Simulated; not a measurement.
**AlCo₃ and its competing phases**

The calculation used DFT PBE, scalar-relativistic, plane waves, PAW. Settings: cutoff 420 eV, Γ-centred meshes spaced at most about 0.3 Å⁻¹, and about 0.25 Å⁻¹ or finer for metals (2π included), Gaussian smearing. Spin is collinear in cells that carry moments; the others ran without spin or lost their moments.

Formation energies are uncorrected and refer to the elements' standard structures at the same level.

Temperature and zero-point effects are left out. The magnetic state reached may not be the lowest.

The competitors are the elements and 6 reference phases of this chemical system (from databases or known types: Al3Co, Al5Co2, Al9Co2, AlCo, AlCo3, AlCo4), relaxed at the same level; some compounds that the Crystallography Open Database lists (Al13Co4) aren't among them, so the margin is a lower bound.

The candidate was reached from: random cell.

```
CELL_PARAMETERS angstrom
4.70091 0.00000 0.00000
-2.35045 4.07111 0.00000
0.00000 0.00000 2.54416
ATOMIC_POSITIONS crystal
Al 0.00000 0.00000 0.50000
Co 0.50000 0.00000 0.00000
Co 0.00000 0.50000 0.00000
Co 0.50000 0.50000 0.00000
```

**Question.** Where does it stand against these competitors?

**Answer.** Not stable. Its formation energy is 0.074 eV/atom. The lowest competing mixture at this composition is this:

| phase | space group | source | share of atoms | ΔE_f (eV/atom) |
| --- | --- | --- | --- | --- |
| Co | - | element | 0.5000 | -0.0005 |
| AlCo | Pm-3m (No. 221) | Materials Project | 0.5000 | -0.592 |

The lowest database cell of Co (-0.0005) lies slightly below the reference, hence the non-zero entry.

The mixture lies at -0.296 eV/atom, and the candidate lies at least 0.37 eV/atom above it. The candidate matches no cell in the subsets of the Crystallography Open Database and the Materials Project at hand. The margin is far too high for a likely synthesis. It carries parallel moments up to 1.6 μB.
